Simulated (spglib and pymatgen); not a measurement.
Space group I-42d (No. 122); a = 5.647 Å, b = 5.647 Å, c = 11.324 Å, α = 90.00°, β = 90.00°, γ = 90.00°

| atom | site | symmetry | x | y | z |
|---|---|---|---|---|---|
| Zn | 4a | -4.. | 0.0000 | 0.0000 | 0.0000 |
| Sn | 4b | -4.. | 0.0000 | 0.0000 | 0.5000 |
| P | 8d | .2. | 0.2286 | 0.2500 | 0.1250 |

Problem. List the spots of the zero-order Laue zone for the beam along [010].

Solution. one of each Friedel pair, out to 0.79 1/Å (kinematic intensities, thin crystal, no double diffraction; above 0.5 % of the strongest):

```csv
hkl,g (1/Å),d (Å),I (%)
101,0.198,5.054,3.0
1 0 -1,0.198,5.054,3.0
103,0.319,3.138,4.3
1 0 -3,0.319,3.138,4.3
004,0.353,2.831,10
200,0.354,2.824,11
105,0.476,2.102,2.1
1 0 -5,0.476,2.102,2.1
204,0.500,1.999,100
2 0 -4,0.500,1.999,100
301,0.538,1.857,2.9
3 0 -1,0.538,1.857,2.9
008,0.706,1.416,48
400,0.708,1.412,45
208,0.790,1.265,5.1
2 0 -8,0.790,1.265,5.1
```

Structure: Materials Project mp-4175, relaxed with DFT. Analysis: spglib and pymatgen, 0.01 Å.
